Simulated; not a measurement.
Data:

CsGeI3:
Space group R3m, hexagonal axes (No. 160); a = 8.246 Å, b = 8.246 Å, c = 10.183 Å, α = 90.00°, β = 90.00°, γ = 120.00°

```json
[
 {"atom": "Cs", "site": "3a", "symmetry": "3m", "x": "0.0000", "y": "0.0000", "z": "0.5948"},
 {"atom": "Ge", "site": "3a", "symmetry": "3m", "x": "0.0000", "y": "0.0000", "z": "0.1121"},
 {"atom": "I", "site": "9b", "symmetry": ".m", "x": "0.3340", "y": "0.1670", "z": "0.2604"}
]
```
(The calculation used a cell of 5 atoms; values per cell refer to that cell.)

This is the PBEsol-relaxed structure.

**Question.** All from plane-wave PAW PBEsol, unless another level is named. Predict the gap with spin–orbit coupling.

**Answer.** 0.20 eV.

**Question.** What about the formation energy from the elements (no fitted shifts)?

**Answer.** -0.84 eV/atom.

**Question.** Predict the electron effective mass.

**Answer.** 0.085, 0.12, 7.5 mₑ (principal values).

**Question.** Give the HSE06 gap on the PBEsol cell.

**Answer.** 0.67 eV.

**Question.** And the weight of the conduction-edge state by species (Voronoi cells)?

**Answer.** Ge 70 %, I 29 %.

The first step of the workflow began from a Materials Project structure, measured or hypothetical; the Crystallography Open Database files this formula in space group No. 160, but the cells were not matched. Whether it is the stable phase at ambient conditions was not checked. Symmetry was held in the PBEsol relaxation; its stability against distortions is not shown here. The references are the lowest solids computed at this level, not always the standard phases. Scalar-relativistic: spin–orbit coupling is off unless named, which matters more the heavier the elements.

Potentials: the later of the program's two PAW sets.
